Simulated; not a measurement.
ZnO:
```yaml
crystal:
  lattice:
    - [0.00000, 2.28502, 2.28502]
    - [2.28502, 0.00000, 2.28502]
    - [2.28502, 2.28502, 0.00000]
  atoms:
    - { symbol: O, position: [0.75000, 0.75000, 0.75000] }
    - { symbol: Zn, position: [0.00000, 0.00000, 0.00000] }
```

Relaxed with HSE06.

Task: Give the Bader charges and basin volumes of the independent atoms, HSE06 in a plane-wave PAW code.

Result: 

| atom | Bader charge (e) | Bader volume (Å³) |
|---|---|---|
| O1 | -1.29 | 13.3 |
| Zn2 | +1.29 | 10.5 |

Space group F-43m (zinc blende). A made-up cell: these elements were put on the sites of a structure type; the Crystallography Open Database files this formula in space group No. 216, but the cells were not matched. It is not the phase usual at ambient conditions (space group No. 186). The cell was relaxed with HSE06 under the symmetry of its start; its stability against distortions is not shown here.

Potentials: the later of the program's two PAW sets.
